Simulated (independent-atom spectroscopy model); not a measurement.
X-ray reflectivity of Ga₂O₃ / Si

Calculated: specular X-ray reflectivity by Parratt recursion with Névot-Croce roughness and Henke factors; no beam divergence or background; θ is the grazing angle of incidence, not 2θ. Photon energy 8047.8 eV; layers from the top.

| layer | density (g/cm³) | thickness (nm) | roughness of its top (nm) |
| --- | --- | --- | --- |
| Ga₂O₃ | 5.09 | 14.1 | 0.45 |
| Si | 2.33 | substrate | 0.45 |

(θ (°), log₁₀ R): (0.100, -0.01), (0.150, -0.01), (0.200, -0.02), (0.250, -0.06), (0.300, -0.19), (0.350, -0.55), (0.400, -1.36), (0.450, -2.20), (0.500, -1.76), (0.550, -1.75), (0.600, -2.01), (0.650, -2.56), (0.700, -3.20), (0.750, -2.83), (0.800, -2.63), (0.850, -2.68), (0.900, -2.96), (0.950, -3.50), (1.000, -3.90), (1.050, -3.49), (1.100, -3.30), (1.150, -3.35), (1.200, -3.60), (1.250, -4.11), (1.300, -4.50), (1.350, -4.09), (1.400, -3.88), (1.450, -3.90), (1.500, -4.12), (1.550, -4.59), (1.600, -5.05), (1.650, -4.67), (1.700, -4.42), (1.750, -4.40), (1.800, -4.58), (1.850, -5.01), (1.900, -5.54), (1.950, -5.24), (2.000, -4.94), (2.050, -4.88), (2.100, -5.03), (2.150, -5.40), (2.200, -5.97), (2.250, -5.82), (2.300, -5.47), (2.350, -5.37), (2.400, -5.47), (2.450, -5.79), (2.500, -6.35), (2.550, -6.41), (2.600, -6.01), (2.650, -5.87), (2.700, -5.93), (2.750, -6.20), (2.800, -6.71), (2.850, -7.00), (2.900, -6.58), (2.950, -6.38), (3.000, -6.40), (3.050, -6.62)

The reflectivity stays below one half from 0.35° on. Away from its ends the grid shows 9 minima deeper than 0.02 in log₁₀ R, and log₁₀ R is -6.6 at 3.05°.
